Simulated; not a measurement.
MoP (WC type, space group P-6m2)

```
CELL_PARAMETERS angstrom
      3.24080     0.00000     0.00000
     -1.62040     2.80662     0.00000
      0.00000     0.00000     3.19537
ATOMIC_POSITIONS crystal
  Mo 0.00000 0.00000 0.00000
  P  0.66667 0.33333 0.50000
```

Computed with PBE (plane waves to 420 eV, PAW, scalar-relativistic). Harmonic phonons by density-functional perturbation theory on a 16×16×16 k mesh, in cm⁻¹ and rounded to 5; i marks imaginary ones, q is in fractions of the reciprocal vectors of the cell shown, and the three acoustic modes at Γ are left out. The program warned that its band solver left a few bands short of their tolerance. MoP is run without spin polarisation. MoP was relaxed with its symmetry unable to fall.

Problem. Does any mode at Γ, M = (0.5, 0.0, 0.0), A = (0.0, 0.0, 0.5), L = (0.5, 0.0, 0.5) come out imaginary?

Solution. No imaginary mode at these points (lowest 125 cm⁻¹ at M = (0.5, 0.0, 0.0)); other wave vectors were not tested.

Problem. List the wavenumbers at Γ, M = (0.5, 0.0, 0.0), A = (0.0, 0.0, 0.5), L = (0.5, 0.0, 0.5), with degeneracies.

Solution. 
| q | wavenumbers (cm⁻¹) |
|---|---|
| Γ | 390, 395 (×2) |
| M = (0.5, 0.0, 0.0) | 125, 200, 225, 340, 375, 430 |
| A = (0.0, 0.0, 0.5) | 195 (×2), 270, 295 (×2), 430 |
| L = (0.5, 0.0, 0.5) | 170, 210, 240, 340, 385, 405 |
